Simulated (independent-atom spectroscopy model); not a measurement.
X-ray reflectivity of Bi₂Se₃ / InSb / Si

Simulated: specular X-ray reflectivity by Parratt recursion with Névot-Croce roughness and Henke factors; no beam divergence or background; θ is the grazing angle of incidence, not 2θ. Photon energy 10000 eV; layers from the top.

| layer | density (g/cm³) | thickness (nm) | roughness of its top (nm) |
| --- | --- | --- | --- |
| Bi₂Se₃ | 6.71 | 1.78 | 0.28 |
| InSb | 5.21 | 3.1 | 0.46 |
| Si | 2.33 | substrate | 0.54 |

(θ (°), log₁₀ R): (0.100, -0.03), (0.150, -0.05), (0.200, -0.43), (0.250, -0.76), (0.300, -1.01), (0.350, -1.24), (0.400, -1.48), (0.450, -1.71), (0.500, -1.95), (0.550, -2.21), (0.600, -2.48), (0.650, -2.76), (0.700, -3.02), (0.750, -3.22), (0.800, -3.31), (0.850, -3.33), (0.900, -3.32), (0.950, -3.33), (1.000, -3.36), (1.050, -3.41), (1.100, -3.48), (1.150, -3.58), (1.200, -3.70), (1.250, -3.85), (1.300, -4.01), (1.350, -4.18), (1.400, -4.35), (1.450, -4.50), (1.500, -4.60), (1.550, -4.66), (1.600, -4.68), (1.650, -4.70), (1.700, -4.72), (1.750, -4.75), (1.800, -4.80), (1.850, -4.87), (1.900, -4.95), (1.950, -5.05), (2.000, -5.15), (2.050, -5.25), (2.100, -5.35), (2.150, -5.43), (2.200, -5.49), (2.250, -5.53), (2.300, -5.56), (2.350, -5.59), (2.400, -5.62), (2.450, -5.66), (2.500, -5.71), (2.550, -5.76), (2.600, -5.82), (2.650, -5.89), (2.700, -5.96), (2.750, -6.03), (2.800, -6.10), (2.850, -6.17), (2.900, -6.23), (2.950, -6.29), (3.000, -6.35), (3.050, -6.41)

The reflectivity stays below one half from 0.2° on. Away from its ends the grid shows no minima deeper than 0.02 in log₁₀ R, and log₁₀ R is -6.4 at 3.05°.
